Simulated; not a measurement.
Input:

Input:
```yaml
crystal:
  lattice:
    - [3.0020370246, 0.0, 0.0]
    - [-1.5010185123, 2.5998403264, 0.0]
    - [0.0, 0.0, 12.0246037983]
  atoms:
    - { symbol: V, position: [0.6666666667, 0.3333333333, 0.5886859299] }
    - { symbol: V, position: [0.3333333333, 0.6666666667, 0.4113140701] }
    - { symbol: V, position: [0.3333333333, 0.6666666667, 0.0886859299] }
    - { symbol: V, position: [0.6666666667, 0.3333333333, 0.9113140701] }
    - { symbol: Ge, position: [0.6666666667, 0.3333333333, 0.25] }
    - { symbol: Ge, position: [0.3333333333, 0.6666666667, 0.75] }
    - { symbol: C, position: [0.0, 0.0, 0.5] }
    - { symbol: C, position: [0.0, 0.0, 0.0] }
kpoints:
  mp_grid: { grid: [16, 16, 4] }
hamiltonian:
  xc: r2scan
  pseudopotentials: { kind: paw }
scf:
  occupations: { method: gaussian, width: 0.05 }
checkpoint: { read: metal.run }
output: { bader: true, populations: true }
```

Output (shortened):

```
Pseudopotential: V, paw, valence charge 13
Pseudopotential: Ge, paw, valence charge 14
Pseudopotential: C, paw, valence charge 4
Functional definition: r2SCAN
Crystal: 8 atoms, lattice volume = 93.850 Å³
Basis set: ecut = 500 eV, 2419 PW (Γ), exchange–correlation on 96×96×360 points (64 copies of the dense FFT grid, shifted against one another)
Bands: 53, of which v1, the nominal top of the filled ones, is band 44 counted from 1 (43 counted from 0)
Symmetry: 24 space group operations
Space group: P63/mmc (ITA 194), of the structure as read, at distance tolerance 4.5e-5 Å
k-points: 90 of 1024
Stability of the state it starts from, as read at its close in the unpolarized treatment …
iter 1 solved again at ethr=2.87e-8 eV; its pass at ethr=3.10e-3 eV (dr2=2.53e-5 eV) is discarded
SCF iter   1: F=—  HF=-20781.704489 eV  |F-HF|=—  |Δ(HF+E_count)|=         —  Δρ=3.19e-7  dr2=7.83e-11  dr2_τ=6.16e-12  ethr=2.87e-8  ⟨swp⟩=3.8  Hψ=27070  notcnv=0
preconditioner: auto → Kerker (q_TF=auto, 2.699 Å⁻¹)
SCF iter   2: F=-20781.704489 eV  HF=-20781.704489 eV  |F-HF|=3.64e-11  |Δ(HF+E_count)|=   1.14e-8  Δρ=1.86e-7  dr2=2.48e-11  dr2_τ=6.52e-12  ethr=1.00e-12  ⟨swp⟩=6.9  Hψ=16236  notcnv=0
SCF 1 converged in 2 iterations: F = -20781.704489 eV  dr2 = 2.48e-11
SCF converged after 2 iterations
Free energy (F): -20781.704489 eV
Harris-Foulkes:  -20781.704489 eV  (|F-HF|=3.64e-11)
Internal energy: -20781.697342 eV  (E = F + TS)
E sigma→0 (E₀):  -20781.700915 eV
Entropy (-TS):   -0.007146 eV (-0.893 meV/atom)
Fermi energy:    16.257536 eV
--- Per-component energies (eV) ---
  E_band       = -754.200452
  E_kinetic    = 1756.396970
  E_local      = -7709.236497  (includes V_loc(G=0)·N_el)
  E_nonlocal   = 705.918548
  E_hartree    = 3461.008935
  E_xc         = -746.229777
  E_vxc        = -1013.515010  (∫ρ·V_xc dr)
  E_paw        = -8752.986856  (= ΣΔE_a)
  E_vpaw       = -1479.937427  (= ΣTr[D̂ρ^β])
  E_aug_tail   = 0.000794  (compensation charges beyond the density's cutoff)
  E_vtau       = 64.154054  (kinetic-family band-sum trace: ∫τ·v_τ [+ j·A + Jᵃ·Aᵃ] dr)
  E_ewald      = -9493.285257
  E_core_change = -3.284203  (= ΣΔE_core)
  E_smearing   = -0.007146  (= −TS)
  E_closure    =  0.000000  (closes the sum)
  Σ components = -20781.704489   (vs F -20781.704489, Δ=0.00e0)
  [band-id]    e_kinetic+e_local+e_nonlocal+2·e_hartree+e_vxc+e_vpaw+e_augmentation_tail+e_vtau = -754.200697   (vs E_band -754.200452, Δ=-2.45e-4)
--- Band table (eV; the first three rows and the last of 90) ---
  k-point 0: bands = ["-51.0079", "-51.0076", "-50.9342", "-50.9339", "-23.9280", "-23.9186", "-23.5962", "-23.5962", "-23.5960", "-23.5960", "-23.5599", "-23.5499", "-23.5375", "-23.5375", "-23.5373", "-23.5373", "-9.0834", "-9.0834", "-9.0834", "-9.0834", …
  k-point 1: bands = ["-51.0078", "-51.0076", "-50.9342", "-50.9339", "-23.9266", "-23.9200", "-23.5962", "-23.5962", "-23.5960", "-23.5960", "-23.5584", "-23.5514", "-23.5375", "-23.5375", "-23.5373", "-23.5373", "-9.0834", "-9.0834", "-9.0834", "-9.0834", …
  k-point 2: bands = ["-51.0077", "-51.0077", "-50.9341", "-50.9341", "-23.9233", "-23.9233", "-23.5961", "-23.5961", "-23.5961", "-23.5961", "-23.5548", "-23.5548", "-23.5374", "-23.5374", "-23.5374", "-23.5374", "-9.0834", "-9.0834", "-9.0834", "-9.0834", …
  k-point 89: bands = ["-50.9359", "-50.9359", "-50.9301", "-50.9301", "-23.8653", "-23.8653", "-23.8422", "-23.8422", "-23.8286", "-23.8286", "-23.6821", "-23.6821", "-23.5964", "-23.5964", "-23.5831", "-23.5831", "-9.0496", "-9.0496", "-9.0309", "-9.0309", …
--- Löwdin populations: 8 sites ---
  site symbol       q [e]
     0      V     12.3094
     1      V     12.3094
     2      V     12.3094
     3      V     12.3094
     4     Ge     14.3765
     5     Ge     14.3765
     6      C      4.8111
     7      C      4.8111
  spilling = 0.004399 (of n_electrons = 88.000000)
--- Bader charges: 8 sites ---
  site symbol  charge [e]  shift [e]
     0      V      1.2809     0.0011
     1      V      1.2808     0.0011
     2      V      1.2809     0.0011
     3      V      1.2809     0.0011
     4     Ge     -0.7856     0.0031
     5     Ge     -0.7856     0.0031
     6      C     -1.7761     0.0010
     7      C     -1.7761     0.0010
  shift: an alarm, by how much a part of what the PAW files miss would move the charge. Where it is large, compare
  with a run on PAW files of another source; a small one proves nothing
  estimated error of the sums over rays = 6.7e-4 e
```

Cost: roughly 2.6 core-minutes on shared cores.

Space group P6_3/mmc. The first step of the workflow began from a Materials Project structure, measured or hypothetical; the Crystallography Open Database copy checked does not list it. Its standing as an ambient phase is unchecked. The cell was relaxed with r²SCAN under the symmetry of its start; of distortions, only those at the zone centre were tested. The run is not spin-polarised. Scalar-relativistic: spin–orbit coupling is off unless named, which matters more the heavier the elements.

Potentials: the later of the program's two PAW sets.

The program is a plane-wave DFT code.
